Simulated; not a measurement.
SnO:
```cif
data_O2Sn2
_chemical_formula_sum 'Sn2 O2'
_space_group_name_H-M_alt 'Pmmn :1'
_space_group_IT_number 59
_space_group_name_Hall 'P 2 2ab -1ab'
_cell_length_a 3.86255
_cell_length_b 3.87355
_cell_length_c 5.07318
_cell_angle_alpha 90.000
_cell_angle_beta 90.000
_cell_angle_gamma 90.000
loop_
_space_group_symop_operation_xyz
  'x, y, z'
  '-x, -y, z'
  'x+1/2, -y+1/2, -z'
  '-x+1/2, y+1/2, -z'
  '-x+1/2, -y+1/2, -z'
  'x+1/2, y+1/2, -z'
  '-x, y, z'
  'x, -y, z'
loop_
_atom_site_label
_atom_site_type_symbol
_atom_site_symmetry_multiplicity
_atom_site_Wyckoff_symbol
_atom_site_fract_x
_atom_site_fract_y
_atom_site_fract_z
_atom_site_occupancy
Sn1 Sn 2 b 0.50000 0.00000 0.22852 1
O1 O 2 a 0.00000 0.00000 0.99948 1
```

This is the PBE-relaxed structure.

Task: All from PBE (plane waves, PAW), unless another level is named. Estimate the band gap.

Result: 0.50 eV (indirect).

Task: What about the hole effective mass?

Result: 0.60, 4.0, 19 mₑ (principal values at the valence-band maximum, which lies slightly off Γ and only about 3 meV above it). The band top is almost flat within the layers, so the two large masses hold only very close to that point and are rough.

Task: Next, the weight of the conduction-edge state by species (Voronoi cells)?

Result: Sn 76 %, O 24 %.

The cell lies within 0.08 Å of space group P4/nmm, so the lower symmetry may be a remainder of the relaxation. Symmetry was held in the PBE relaxation. A crystal of weakly bound layers computed without a dispersion correction: the cell and the soft elastic constants depend strongly on that. Scalar-relativistic: spin–orbit coupling is off unless named, which matters more the heavier the elements.

Potentials: the later of the program's two PAW sets.
